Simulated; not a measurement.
**Computed properties of Ta$_{2}$N**

Ta2N:
```
CELL_PARAMETERS angstrom
      3.07536     0.00000     0.00000
     -1.53768     2.66334     0.00000
      0.00000     0.00000     4.83193
ATOMIC_POSITIONS crystal
  N  0.00000 0.00000 0.00000
  Ta 0.33333 0.66667 0.25398
  Ta 0.66667 0.33333 0.74602
```

Space group P-3m1 (No. 164), anti-CdI2 type; conventional cell a = b = 3.075 Å, c = 4.832 Å, α = β = 90.00°, γ = 120.00°.

Method: plane-wave PAW PBEsol. Geometry: relaxed at this level of theory. Other levels are named where they apply.

### Cell and energy

```
Item                                                           Value
-----------------------------------------------------  -------------
Volume per atom                                             13.19 Å³
Density                                                  15.77 g/cm³
Formation energy from the elements (no fitted shifts)  -0.94 eV/atom
```

### Electronic structure

```
Item                                                                         Value
------------------------------------  --------------------------------------------
Electronic character                                             metallic (no gap)
Density of states at the Fermi level  0.34 states/eV per atom (mean over ±0.08 eV)
Gap with spin–orbit coupling                                       none (metallic)
```

### Mechanics

```
Quantity                                                                                                   Value
--------------------------------------------  ------------------------------------------------------------------
Bulk modulus (Birch–Murnaghan fit)                                                                       285 GPa
Pressure derivative B′                                                                                       4.6
Elastic constants (relaxed ions, GPa)         C11 = 466, C12 = 146, C13 = 232, C14 = -50.1, C33 = 453, C44 = 134
Mechanical stability                                                      stable (all eigenvalues of C positive)
Hill bulk and shear moduli                                                                       289 and 129 GPa
Young's modulus                                                                                          337 GPa
Poisson's ratio                                                                                             0.31
Debye temperature from the elastic constants                                                               403 K
```

Symmetry was held in the PBEsol relaxation. The run is not spin-polarised. The volume moved by 17 % from the start of the relaxation. With an odd number of electrons in the cell and no spin polarisation, the count alone makes it a metal. As this level gives no gap, shear constants depend on the k-mesh and smearing (Fermi–Dirac, 0.1 eV here). The references are the lowest solids computed at this level, not always the standard phases (solids in place of the gases). Spin–orbit coupling is left out wherever it is not named.

Potentials: the later of the program's two PAW sets.
